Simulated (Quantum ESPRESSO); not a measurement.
## Sr2ZnWO6 (Fm-3m) under strain

```yaml
crystal:
  lattice:
    - [0.00000, 4.03552, 4.03552]
    - [4.03552, 0.00000, 4.03552]
    - [4.03552, 4.03552, 0.00000]
  atoms:
    - { symbol: Sr, position: [0.75000, 0.75000, 0.75000] }
    - { symbol: Sr, position: [0.25000, 0.25000, 0.25000] }
    - { symbol: Zn, position: [0.50000, 0.50000, 0.50000] }
    - { symbol: W, position: [0.00000, 0.00000, 0.00000] }
    - { symbol: O, position: [0.75897, 0.75897, 0.24103] }
    - { symbol: O, position: [0.24103, 0.24103, 0.75897] }
    - { symbol: O, position: [0.24103, 0.75897, 0.75897] }
    - { symbol: O, position: [0.75897, 0.24103, 0.24103] }
    - { symbol: O, position: [0.75897, 0.24103, 0.75897] }
    - { symbol: O, position: [0.24103, 0.75897, 0.24103] }
```
The cell comes from the Materials Project (a computed structure). It is Sr2ZnWO6 in Fm-3m; whether this form has been observed was not checked. Stability against distortions was not tested. Forces on the atoms reach 0.48 eV/Å at this level. The run has no spin polarisation.

Isotropic strain: all lattice vectors are scaled together, so the volume changes by about three times as much; fractional positions kept.

Method: field gradients by PBE PAW (JTH datasets; density from pw.x of a modified build of Quantum ESPRESSO, gradients reconstructed from it by a script), 22.5 Ha, k-mesh 5×5×5 through Γ. Values are those of the named site's first atom. Cores are frozen. Against all-electron runs on small test molecules, this scheme's |Vzz| missed by +4 % on Zn, −2 to +6 % on O. Sr, W had no test against all-electron runs. Spin–orbit coupling is left out, a limit on W. Static lattice: thermal averaging is not included.

| lattice scale factor | Vzz O (a.u.) |
|---|---|
| 0.98 | 0.176 |
| 1 | 0.248 |
| 1.02 | 0.318 |
